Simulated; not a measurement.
# Cr started on a Y site in rocksalt YN, 64 atoms, charge −1

Method: DFT, PBEsol, PAW, plane waves.

Command:

```sh
dft run in.yaml --threads 2 --pin off --max-ram 19000MiB --runs-dir r --events-out ev --progress --plain --backend cuda --devices 0, --max-vram 18GiB
```

The input less its lattice and atoms:

```yaml
crystal:
  symmetry: { detect: false }
kpoints:
  mp_grid: { grid: [1, 1, 1], shift: [0.25, 0.25, 0.25] }
hamiltonian:
  xc: pbesol
total_charge: -1
scf:
  occupations: { method: fermi_dirac, width: 0.01 }
relax:
  f_tol: 0.03
  max_steps: 80
  escape_saddle: false
  adjacent_minimum: "off"
output:
  forces: true
  eigenvalues: true
  populations: true
  charged_corrections: { epsilon: 20 }
  write_density: true
  write_potential: true
  elf: true
  volumetric_format: npy
```

Start:

```xyz
64
Lattice="9.7129 0.0000 0.0000 0.0000 9.7129 0.0000 0.0000 0.0000 9.7129" Properties=species:S:1:pos:R:3 pbc="T T T"
N     2.4181    0.0132    9.7054
N     2.4328    9.7014    4.8352
N     2.4617    4.8881    0.0108
N     2.4324    4.8571    4.8653
N     7.3101    9.7021    9.6950
N     7.2908    9.6737    4.8630
N     7.2989    4.8854    0.0187
N     7.2834    4.8629    4.8636
N     0.0221    2.4400    0.0042
N     0.0031    2.4271    4.8140
N     0.0487    7.2870    0.0207
N     0.0066    7.2794    4.8687
N     4.8670    2.4289    9.6931
N     4.8384    2.4004    4.8713
N     4.8373    7.3194    9.6889
N     4.8355    7.2742    4.8408
N     9.6925    9.7066    2.3920
N     9.7043    0.0015    7.2996
N     0.0242    4.8531    2.4533
N     9.6993    4.8634    7.3062
N     4.8749    9.6947    2.4303
N     4.8542    9.7070    7.2574
N     4.8852    4.8659    2.4350
N     4.8866    4.8868    7.2741
N     2.4191    2.4119    2.4302
N     2.4173    2.4423    7.3143
N     2.4132    7.2856    2.4324
N     2.4335    7.2534    7.2900
N     7.2755    2.4298    2.3993
N     7.2325    2.4100    7.2370
N     7.2888    7.2950    2.4182
N     7.2731    7.2926    7.2524
Y     0.0089    0.0281    9.6947
Y     0.0270    9.7051    4.8542
Y     9.7043    4.8615    0.0132
Y     0.0088    4.8228    4.8519
Y     4.8663    0.0392    0.0360
Y     4.8662    9.7070    4.8405
Y     4.8189    4.8560    0.0194
Y     2.3923    2.4357    9.6774
Y     2.4335    2.4360    4.8430
Y     2.4299    7.2766    0.0056
Y     2.4199    7.2996    4.8301
Y     7.2880    2.3904    0.0151
Y     7.2841    2.4033    4.8408
Y     7.2777    7.2531    0.0071
Y     7.2678    7.2800    4.8542
Y     2.4150    0.0155    2.4263
Y     2.4110    0.0138    7.2940
Y     2.4518    4.8597    2.4129
Y     2.4213    4.8629    7.2782
Y     7.2965    0.0398    2.4334
Y     7.2592    0.0026    7.2831
Y     7.3464    4.8789    2.4400
Y     7.3051    4.8694    7.2794
Y     0.0121    2.4174    2.4219
Y     9.7071    2.4292    7.2723
Y     0.0016    7.2941    2.4185
Y     9.6993    7.3095    7.2701
Y     4.8908    2.4472    2.4119
Y     4.8554    2.4101    7.2771
Y     4.8668    7.2588    2.3495
Y     4.8620    7.3161    7.2886
Cr    4.8637    4.8645    4.8796
```

Steps:

```csv
step,energy less the first (eV),largest force component (eV/Å)
start,0.000,1.437
1,-0.798,0.253
2,-0.828,0.159
3,-0.839,0.114
4,-0.863,0.319
5,-0.875,0.569
6,-0.932,0.374
7,-0.977,0.295
8,-1.011,0.148
9,-1.024,0.047
10,-1.025,0.013
```

A structure on the way, about -0.87 eV from the start:

```
N Y Cr
1.0
     9.71290    0.00000    0.00000
     0.00000    9.71290    0.00000
     0.00000    0.00000    9.71290
N Y Cr
32 31 1
Direct
  0.25110 0.99926 0.99926
  0.25289 0.99899 0.49919
  0.25161 0.49912 0.99751
  0.27284 0.50147 0.50205
  0.74994 0.99949 0.99967
  0.74926 0.00029 0.49938
  0.74889 0.49927 0.99852
  0.74421 0.50258 0.50174
  0.99974 0.25013 0.99938
  0.00028 0.25212 0.49972
  0.99995 0.74947 0.99963
  0.00064 0.74890 0.49969
  0.49971 0.25156 0.99871
  0.49893 0.25220 0.50180
  0.50020 0.74815 0.99942
  0.49899 0.72403 0.50460
  0.00059 0.00007 0.24995
  0.00039 0.00045 0.74891
  0.00083 0.50057 0.25112
  0.00132 0.50077 0.74757
  0.50036 0.99983 0.25150
  0.50050 0.00108 0.74814
  0.49846 0.50240 0.24720
  0.49929 0.50520 0.72084
  0.25154 0.25151 0.25045
  0.25063 0.25110 0.74857
  0.25051 0.74950 0.25044
  0.24943 0.75084 0.74991
  0.74906 0.25193 0.25132
  0.74878 0.25136 0.74908
  0.74801 0.74921 0.25045
  0.74892 0.74999 0.74959
  0.99997 0.00021 0.00003
  0.99968 0.00014 0.49927
  0.00060 0.50017 0.99951
  0.00063 0.50032 0.49983
  0.50017 0.99998 0.99891
  0.49976 0.99876 0.49965
  0.49988 0.50030 0.99813
  0.25186 0.25081 0.99939
  0.25643 0.25259 0.50042
  0.25045 0.74997 0.99900
  0.25253 0.74679 0.50085
  0.74913 0.25178 0.99840
  0.74572 0.25361 0.49960
  0.74972 0.74950 0.99892
  0.74853 0.74385 0.50026
  0.25132 0.99940 0.25051
  0.25046 0.99986 0.74858
  0.25649 0.50064 0.25194
  0.25131 0.50084 0.74655
  0.74870 0.99881 0.25076
  0.74991 0.99959 0.74822
  0.74476 0.50000 0.25250
  0.74871 0.50053 0.74403
  0.00045 0.25126 0.25054
  0.00041 0.25117 0.74854
  0.00063 0.74886 0.25083
  0.00054 0.74922 0.74891
  0.49973 0.25415 0.25337
  0.50012 0.25039 0.74329
  0.49997 0.74383 0.25078
  0.49910 0.74863 0.74766
  0.48822 0.52266 0.52603
```

End:

```xyz
64
Lattice="9.7129 0.0000 0.0000 0.0000 9.7129 0.0000 0.0000 0.0000 9.7129" Properties=species:S:1:pos:R:3 pbc="T T T"
N     2.4369    0.0027    9.7094
N     2.4435    9.6992    4.8463
N     2.4439    4.8526    9.6929
N     2.7140    4.8906    4.8844
N     7.2897    0.0017    9.7083
N     7.2859    9.6964    4.8475
N     7.2860    4.8539    9.6901
N     7.3935    4.8749    4.8687
N     9.7128    2.4329    0.0003
N     0.0145    2.4394    4.8542
N     9.7122    7.2850    0.0053
N     0.0115    7.2801    4.8560
N     4.8579    2.4368    9.6951
N     4.8441    2.3103    4.8728
N     4.8594    7.2820    9.7075
N     4.8252    7.0396    4.9012
N     9.7126    0.0065    2.4265
N     9.7120    0.0115    7.2789
N     0.0144    4.8604    2.4331
N     0.0116    4.8622    7.2739
N     4.8578    9.7011    2.4304
N     4.8593    0.0008    7.2759
N     4.8440    4.8790    2.3042
N     4.8251    4.9075    7.0325
N     2.4428    2.4499    2.4436
N     2.4269    2.4435    7.2736
N     2.4270    7.2796    2.4371
N     2.4076    7.3036    7.2974
N     7.2627    2.4498    2.4437
N     7.2617    2.4445    7.2647
N     7.2617    7.2708    2.4382
N     7.2684    7.2822    7.2761
Y     9.7067    0.0076    0.0013
Y     9.7066    0.0081    4.8480
Y     9.7067    4.8541    0.0020
Y     9.7089    4.8548    4.8486
Y     4.8593    0.0096    0.0035
Y     4.8587    9.7030    4.8456
Y     4.8587    4.8520    9.6971
Y     2.4398    2.4338    9.7023
Y     2.4901    2.4258    4.8567
Y     2.4273    7.2871    9.7057
Y     2.4271    7.2901    4.8623
Y     7.2748    2.4422    9.6992
Y     7.2463    2.4640    4.8515
Y     7.2823    7.2763    9.7014
Y     7.2888    7.2318    4.8555
Y     2.4398    9.7085    2.4275
Y     2.4271    9.7118    7.2810
Y     2.4901    4.8629    2.4195
Y     2.4268    4.8685    7.2841
Y     7.2748    9.7053    2.4359
Y     7.2824    9.7075    7.2700
Y     7.2464    4.8578    2.4580
Y     7.2888    4.8618    7.2255
Y     0.0108    2.4427    2.4365
Y     0.0075    2.4337    7.2677
Y     0.0075    7.2739    2.4276
Y     0.0035    7.2844    7.2782
Y     4.8589    2.4667    2.4606
Y     4.8583    2.4160    7.2238
Y     4.8584    7.2301    2.4098
Y     4.8423    7.2922    7.2860
Cr    4.6135    5.1292    5.1230
```

The run converged.

Time: 22 s of wall time on one NVIDIA H100 with 2 processor threads, on a host shared with other runs; peak host memory 1.4 GiB.

Task: How much energy did the relaxation gain, and which atom moved most?

Result: 1.03 eV in 10 steps, from a start with small random displacements; atom 64 (Cr) moved 0.44 Å, the median atom 0.04 Å (drift of the whole cell removed).

The run had no spin, and a state with a moment may lie lower. The one k point has no symmetry partners, which can distort the end along one axis.
